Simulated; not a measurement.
Geometry optimisation: input, command and trajectory.

```yaml
crystal:
  lattice:
    - [-6.929127, 6.929127, 0.0]
    - [-6.929127, 0.0, 6.929127]
    - [0.0, 6.929127, 6.929127]
  atoms:
    - { symbol: Sn, position: [0.0025083402, 0.5002430668, 0.9992793061] }
    - { symbol: Sn, position: [0.9967697932, 0.5005698713, 0.504049739] }
    - { symbol: Sn, position: [0.8705621027, 0.3770176822, 0.377051246] }
    - { symbol: Sn, position: [0.8721822261, 0.3804818857, 0.8715156042] }
    - { symbol: Pb, position: [0.9936755992, 0.0031009537, 0.0036071778] }
    - { symbol: Pb, position: [0.4989723083, 0.9993806909, 0.9992173126] }
    - { symbol: Pb, position: [0.0042517273, 0.0013870216, 0.4986460612] }
    - { symbol: Pb, position: [0.4978258085, 0.5007633272, 0.0014705694] }
    - { symbol: Pb, position: [0.5016387185, 0.9975114419, 0.4996138408] }
    - { symbol: Pb, position: [0.5012249614, 0.5013413137, 0.4999460676] }
    - { symbol: Pb, position: [0.8776707669, 0.8730529546, 0.3760301357] }
    - { symbol: Pb, position: [0.3728614742, 0.8739755847, 0.3728272497] }
    - { symbol: Pb, position: [0.8768684986, 0.8704386804, 0.8764013373] }
    - { symbol: Pb, position: [0.3766517614, 0.3745597692, 0.3742844576] }
    - { symbol: Pb, position: [0.3748963386, 0.8763281016, 0.8741256199] }
    - { symbol: Pb, position: [0.3776173522, 0.3760296501, 0.8723802076] }
  symmetry: { detect: false }
basis:
  ecutwfc: 420
kpoints:
  mp_grid: { grid: [2, 2, 2], shift: [0.5, 0.5, 0.5] }
hamiltonian:
  xc: pbe
scf:
  occupations: { method: gaussian, width: 0.1 }
  lower_state_search: "off"
output:
  forces: true
  stress: true
  eigenvalues: true
relax:
  adjacent_minimum: "off"
  f_tol: 0.04
  max_steps: 50
  cell: { stress_tol: 0.3 }
```

```bash
dft run input.yaml --threads 4 --pin off --max-ram 9216MiB --backend cpu --events-out ev --progress --plain --runs-dir out
```

Theory: DFT PBE, scalar-relativistic, plane waves, PAW.

Of 35 frames 10 are shown, positions in Å and forces in eV/Å; the SCF threshold varies from step to step. Steps run on the plane waves of an earlier cell, with a Pulay correction in the pressure. The basis is chosen afresh for the last frame, the zero of the energies, and at times for earlier ones too; energy and pressure can step there, also at an unchanged geometry. Where two frames share a geometry here, they differ by under 2 meV/atom and 0.3 GPa. The mark taken_back stands on steps that the optimiser undid.

```xyz
16
Lattice="-6.9291 6.9291 0.0000 -6.9291 0.0000 6.9291 0.0000 6.9291 6.9291" Properties=species:S:1:pos:R:3:forces:R:3 pbc="T T T" step=1 free_energy_over_end_meV_per_atom=237.47 pressure_GPa=0.45
Sn   -3.4836    6.9415   10.3904    0.3549    0.1325    0.0468
Sn  -10.3753   10.3994    6.9611    0.0849    0.0623   -0.1454
Sn   -8.6446    8.6449    5.2250   -0.3768    0.0172   -0.2429
Sn   -8.6799   12.0823    8.6753   -0.1035    0.1311   -0.0137
Pb   -6.9068    6.9103    0.0465   -0.3910   -0.0646    0.0790
Pb  -10.3823   10.3811   13.8485   -0.2292    0.1633    0.0889
Pb   -0.0391    3.4846    3.4648   -0.0166   -0.1655    0.4150
Pb   -6.9194    3.4597    3.4800   -0.3134    0.1920   -0.0031
Pb  -10.3878    6.9378   10.3738   -0.0547    0.0297    0.0758
Pb   -6.9469    6.9372    6.9380   -0.1265    0.1043   -0.0647
Pb  -12.1310    8.6871    8.6551    0.2238    0.0606   -0.0971
Pb   -8.6395    5.1670    8.6393   -0.1452    0.0513   -0.0986
Pb  -12.1073   12.1486   12.1041    0.1343   -0.0909   -0.1398
Pb   -5.2052    5.2033    5.1888    0.3690   -0.1866    0.1268
Pb   -8.6699    8.6546   12.1291    0.2300   -0.2603   -0.0691
Pb   -5.2221    8.6614    8.6504    0.3598   -0.1767    0.0423
16
Lattice="-6.8126 6.8244 -0.2876 -6.8167 -0.2917 6.8198 0.2579 6.7948 6.7860" Properties=species:S:1:pos:R:3:forces:R:3 pbc="T T T" step=5 free_energy_over_end_meV_per_atom=216.58 pressure_GPa=0.00
Sn   -3.1298    6.6871   10.2104   -0.0141    0.0061    0.0021
Sn  -10.0742   10.1066    6.5397   -0.0115    0.0056    0.0041
Sn   -8.4445    8.3730    4.8348    0.0143   -0.0041   -0.0024
Sn   -8.3128   11.7667    8.2299    0.0114   -0.0074   -0.0049
Pb   -6.8718    6.8064   -0.2067   -0.0115   -0.0005   -0.0034
Pb  -10.0180    9.9364   13.4751   -0.0156   -0.0026   -0.0048
Pb    0.0559    3.3964    3.4749   -0.0065   -0.0041    0.0000
Pb   -6.8796    3.3237    3.2895   -0.0113   -0.0018    0.0004
Pb  -10.1340    6.5550   10.0802   -0.0118   -0.0023   -0.0057
Pb   -6.7543    6.7096    6.6676   -0.0095   -0.0041   -0.0023
Pb  -11.7746    8.2853    8.2038    0.0106    0.0021    0.0033
Pb   -8.3805    4.7990    8.3707    0.0082    0.0030    0.0043
Pb  -11.6305   11.6789   11.5857    0.0099   -0.0013    0.0038
Pb   -4.9380    4.9549    4.9912    0.0104    0.0050   -0.0003
Pb   -8.2382    8.1970   11.7767    0.0151    0.0017    0.0039
Pb   -4.8338    8.3468    8.3867    0.0121    0.0045    0.0020
16
Lattice="-6.7730 6.8552 -0.2947 -6.7755 -0.2971 6.8531 0.2427 6.8033 6.7987" Properties=species:S:1:pos:R:3:forces:R:3 pbc="T T T" step=9 free_energy_over_end_meV_per_atom=216.44 pressure_GPa=-0.01
Sn   -3.1311    6.6993   10.2320    0.0028    0.0070   -0.0032
Sn  -10.0281   10.1482    6.5405   -0.0007    0.0053   -0.0048
Sn   -8.3917    8.3909    4.8600   -0.0015   -0.0069    0.0034
Sn   -8.2731   11.7941    8.2554   -0.0020   -0.0067    0.0038
Pb   -6.8371    6.8266   -0.2077   -0.0007    0.0003    0.0010
Pb   -9.9885    9.9476   13.5012    0.0007   -0.0001   -0.0030
Pb    0.0449    3.3862    3.4917   -0.0007    0.0018    0.0004
Pb   -6.8416    3.3387    3.3098    0.0016    0.0003    0.0016
Pb  -10.0782    6.5849   10.0948    0.0005    0.0027   -0.0034
Pb   -6.7338    6.7055    6.6984   -0.0014   -0.0024    0.0013
Pb  -11.7053    8.3266    8.2223    0.0003   -0.0003   -0.0007
Pb   -8.3358    4.7870    8.4150   -0.0005   -0.0037    0.0025
Pb  -11.5675   11.7189   11.6169    0.0011    0.0004   -0.0008
Pb   -4.8984    4.9933    4.9975    0.0019    0.0019   -0.0001
Pb   -8.1833    8.2094   11.8246    0.0005    0.0004    0.0030
Pb   -4.8194    8.3705    8.4087   -0.0019    0.0000   -0.0010
16
Lattice="-6.7632 6.8117 -0.2963 -6.7514 -0.2845 6.8056 0.2656 6.7810 6.7867" Properties=species:S:1:pos:R:3:forces:R:3 pbc="T T T" step=12 free_energy_over_end_meV_per_atom=213.00 pressure_GPa=-0.30
Sn   -3.0691    6.8710   10.0140    0.1079   -0.0367    0.0102
Sn   -9.9910   10.2700    6.3284    0.1158   -0.0471    0.0531
Sn   -8.3814    8.1702    5.0169   -0.1047    0.0459   -0.0561
Sn   -8.2664   11.5536    8.3979   -0.1062    0.0339   -0.0071
Pb   -6.8048    6.6061   -0.0196    0.0690   -0.0277   -0.0044
Pb  -10.0026    9.9765   13.2316    0.0799   -0.0188   -0.0197
Pb    0.0994    3.2265    3.7091    0.0546   -0.0087    0.0048
Pb   -6.7210    3.2687    3.4823    0.0436   -0.0159    0.0048
Pb   -9.8986    6.8416    9.7944    0.1171   -0.0279   -0.0562
Pb   -6.7959    6.3916    6.8461    0.0949   -0.0284   -0.0195
Pb  -11.7361    8.4911    8.0011   -0.0645    0.0098   -0.0047
Pb   -8.4359    4.4551    8.5574   -0.1060    0.0221    0.0555
Pb  -11.5210   11.8697   11.4100   -0.0748    0.0304    0.0039
Pb   -4.7775    5.2800    4.8092   -0.1028    0.0322    0.0256
Pb   -8.0519    8.0505   11.9224   -0.0710    0.0230    0.0143
Pb   -4.9039    8.4270    8.2092   -0.0531    0.0138   -0.0041
16
Lattice="-6.1814 6.5463 -0.4455 -6.2526 -0.5166 6.4962 0.5194 6.6202 6.4990" Properties=species:S:1:pos:R:3:forces:R:3 pbc="T T T" step=16 free_energy_over_end_meV_per_atom=180.75 pressure_GPa=-0.20
Sn   -2.4544    6.8898    9.2410    0.1205    0.0354   -0.1176
Sn   -8.9152   10.0245    5.7342    0.1506    0.0611   -0.0144
Sn   -7.6984    7.5447    4.7805   -0.1271   -0.0645    0.0141
Sn   -7.4739   10.7921    8.2170   -0.1338   -0.0354    0.0907
Pb   -6.0428    5.9877    0.2306    0.1669   -0.0427    0.0066
Pb   -9.0981    9.5930   12.2180    0.0492    0.1012   -0.0981
Pb    0.2870    2.9541    3.8054    0.0196    0.0158    0.0248
Pb   -5.9050    2.9708    3.5889    0.0275   -0.0297   -0.0253
Pb   -8.4852    6.7885    8.9231    0.2202   -0.0412   -0.1384
Pb   -6.2967    5.5993    6.6752    0.0403   -0.1105   -0.0937
Pb  -10.7601    8.1945    7.2714   -0.0469   -0.0054   -0.0134
Pb   -8.1960    3.6726    8.4674   -0.2887    0.0504    0.1941
Pb  -10.5396   11.6672   10.3943   -0.1410    0.0241    0.0136
Pb   -4.1110    5.5094    4.3518    0.0078    0.0826    0.0442
Pb   -6.9961    7.4441   11.6387   -0.0342   -0.0888    0.0828
Pb   -4.5602    8.1902    7.4542   -0.0309    0.0476    0.0298
16
Lattice="-5.7183 6.2938 -0.5423 -5.8627 -0.6867 6.3092 0.6006 6.3521 6.2232" Properties=species:S:1:pos:R:3:forces:R:3 pbc="T T T" step=20 free_energy_over_end_meV_per_atom=77.96 pressure_GPa=-0.28
Sn   -1.9872    6.8236    8.5333    0.2785   -0.0194    0.0960
Sn   -7.9689    9.8247    5.2025    0.2385    0.1337    0.0290
Sn   -7.3470    6.8698    4.6882   -0.3386   -0.0994    0.0156
Sn   -7.0291    9.9916    8.1128   -0.2564    0.0105   -0.1361
Pb   -5.2795    5.3458    0.4841   -0.0434   -0.0480    0.2024
Pb   -8.3284    9.3488   11.3674    0.5065   -0.0414   -0.0634
Pb    0.3500    2.6718    3.9435    0.1572   -0.1283    0.0685
Pb   -5.3234    2.5780    3.7503    0.0909   -0.2065    0.0169
Pb   -7.4566    6.6924    8.2858    0.0014    0.1239    0.2083
Pb   -5.8710    4.6610    6.4399    0.2271   -0.2889   -0.0350
Pb  -10.0377    7.9134    6.6462   -0.0586    0.0379   -0.1546
Pb   -8.1317    3.0457    8.4764    0.1617   -0.0968   -0.3245
Pb   -9.9054   11.4293    9.5785    0.1444    0.0578   -0.3143
Pb   -3.6892    5.7907    4.0614   -0.3911    0.3955    0.1765
Pb   -6.4793    6.6381   11.5710   -0.6020    0.0590    0.2494
Pb   -4.3525    7.9833    6.8135   -0.1161    0.1104   -0.0349
16
Lattice="-5.6989 6.3613 -0.5605 -5.7793 -0.6409 6.3390 0.4435 6.2444 6.1417" Properties=species:S:1:pos:R:3:forces:R:3 pbc="T T T" step=24 free_energy_over_end_meV_per_atom=32.13 pressure_GPa=-0.21
Sn   -1.9545    6.7886    8.4898    0.0885    0.0889    0.0355
Sn   -7.8567   10.0027    5.0234    0.0186    0.0351   -0.0815
Sn   -7.5453    6.8001    4.8016   -0.0240   -0.0231    0.1061
Sn   -7.2257    9.9580    8.0124   -0.0505   -0.0750    0.0041
Pb   -5.1798    5.3202    0.6104    0.0337    0.0038   -0.0160
Pb   -8.1058    9.4936   11.1729    0.0591    0.0404   -0.0368
Pb    0.3401    2.5222    3.9112    0.0036   -0.0785   -0.0148
Pb   -5.2450    2.3575    3.7888    0.0358   -0.0514    0.0023
Pb   -7.4046    6.7104    8.3121    0.0073   -0.0044    0.0240
Pb   -5.7380    4.5543    6.4489    0.1063    0.0988    0.0824
Pb  -10.0096    7.9780    6.5486   -0.0132    0.0543   -0.0163
Pb   -8.0825    3.1402    8.4536    0.0119    0.0056    0.0359
Pb  -10.0376   11.5412    9.3248   -0.0951   -0.0032   -0.0039
Pb   -3.9664    5.9378    4.0255   -0.0879   -0.1174   -0.1134
Pb   -6.8407    6.4329   11.7140   -0.0857   -0.0139    0.0067
Pb   -4.4732    8.1205    6.6881   -0.0084    0.0399   -0.0143
16
Lattice="-5.5186 6.4879 -0.5668 -5.5242 -0.5724 6.4015 0.4037 6.3248 6.2327" Properties=species:S:1:pos:R:3:forces:R:3 pbc="T T T" step=27 free_energy_over_end_meV_per_atom=17.76 pressure_GPa=0.05
Sn   -1.7829    6.9158    8.7320    0.0346    0.0022   -0.0276
Sn   -7.5603   10.2738    4.9911   -0.0688    0.0151    0.0100
Sn   -7.3174    6.9141    5.0191    0.0668   -0.0076   -0.0171
Sn   -7.0494   10.1357    8.0612   -0.0529   -0.0067    0.0155
Pb   -5.0016    5.4546    0.4371   -0.0400    0.0180   -0.0342
Pb   -7.6188    9.8396   11.2982    0.0759    0.0106    0.0020
Pb    0.4120    2.4493    3.9953    0.0699    0.0037   -0.0309
Pb   -4.9376    2.3400    3.8463    0.0440    0.0042   -0.0061
Pb   -7.1933    6.9359    8.4806   -0.0262    0.0181   -0.0133
Pb   -5.2806    4.8794    6.7294    0.0954    0.0435   -0.0147
Pb   -9.7478    8.2704    6.5979   -0.0680    0.0160    0.0405
Pb   -7.6578    3.2245    8.5022    0.0384   -0.0376    0.0067
Pb   -9.7862   11.7488    9.5262    0.0386   -0.0249    0.0308
Pb   -4.0735    5.8277    3.8403   -0.0980   -0.0283    0.0050
Pb   -6.8150    6.5725   11.8700   -0.0586   -0.0177    0.0117
Pb   -4.3543    8.3547    6.7236   -0.0510   -0.0086    0.0217
16
Lattice="-5.3253 6.5119 -0.4446 -5.2597 -0.3790 6.4108 0.4462 6.5135 6.4780" Properties=species:S:1:pos:R:3:forces:R:3 pbc="T T T" step=31 free_energy_over_end_meV_per_atom=6.15 pressure_GPa=0.35 taken_back
Sn   -1.3588    7.1919    8.9930   -0.0923   -0.0373    0.1232
Sn   -7.1946   10.4077    5.1067    0.0314   -0.0652    0.0832
Sn   -7.0270    7.1519    5.3444   -0.0163    0.0540   -0.1091
Sn   -7.0393   10.3960    8.3643    0.0960    0.0423   -0.1041
Pb   -4.7910    5.4973    0.3910    0.0006   -0.0391    0.0920
Pb   -6.9144   10.2794   11.6657    0.0956   -0.0545    0.0761
Pb    0.8904    2.6036    4.1426   -0.0229   -0.0515    0.1160
Pb   -4.5327    2.3871    3.9143   -0.0307   -0.0305   -0.0101
Pb   -6.9409    7.1391    8.6630   -0.0243   -0.0764    0.0889
Pb   -4.5211    5.3011    7.0976    0.0153    0.0240   -0.0507
Pb   -9.7621    8.4715    6.7958   -0.0075    0.0471   -0.1362
Pb   -7.1922    3.5656    8.6433    0.0281    0.0633   -0.0780
Pb   -9.4032   12.0776   10.0186   -0.0004    0.0426   -0.0583
Pb   -4.3676    5.7692    3.7983   -0.0455   -0.0297    0.0162
Pb   -6.7900    6.8784   12.0957   -0.0512    0.0711   -0.0692
Pb   -4.3161    8.6750    7.0077    0.0240    0.0398    0.0201
16
Lattice="-5.3317 6.4118 -0.5272 -5.3456 -0.5411 6.4181 0.4993 6.3839 6.3763" Properties=species:S:1:pos:R:3:forces:R:3 pbc="T T T" step=35 free_energy_over_end_meV_per_atom=0.00 pressure_GPa=0.05
Sn   -1.3719    6.9864    8.8958   -0.0122   -0.0067    0.0110
Sn   -7.1995   10.1532    4.9868    0.0212    0.0151    0.0103
Sn   -7.0609    6.9646    5.2197   -0.0188   -0.0094   -0.0034
Sn   -7.0149   10.1262    8.2040    0.0038    0.0061   -0.0062
Pb   -4.8158    5.3910    0.3291    0.0057   -0.0136    0.0215
Pb   -6.8917    9.9499   11.5422    0.0031    0.0107    0.0205
Pb    0.9301    2.5274    4.1286    0.0054   -0.0211    0.0198
Pb   -4.5732    2.2592    3.8695    0.0111   -0.0187    0.0042
Pb   -7.0198    6.8517    8.5630    0.0061   -0.0035    0.0084
Pb   -4.5388    5.1183    7.0074    0.0112   -0.0050   -0.0003
Pb   -9.8469    8.2029    6.6468    0.0027    0.0146   -0.0166
Pb   -7.2341    3.3453    8.5990   -0.0097    0.0071   -0.0074
Pb   -9.4125   11.7395    9.8604   -0.0008    0.0032   -0.0259
Pb   -4.4017    5.6045    3.7189   -0.0068    0.0119   -0.0026
Pb   -6.8606    6.5824   11.9744   -0.0137   -0.0060   -0.0183
Pb   -4.3018    8.4635    6.9038   -0.0082    0.0153   -0.0150
```

It took 5.3 min on 4 threads of Intel(R) Xeon(R) 6975P-C (Granite Rapids), with other jobs on the host, peak memory 2 GiB.

The k mesh is coarse. Spin–orbit coupling is left out, which can shift energies with elements as heavy as these.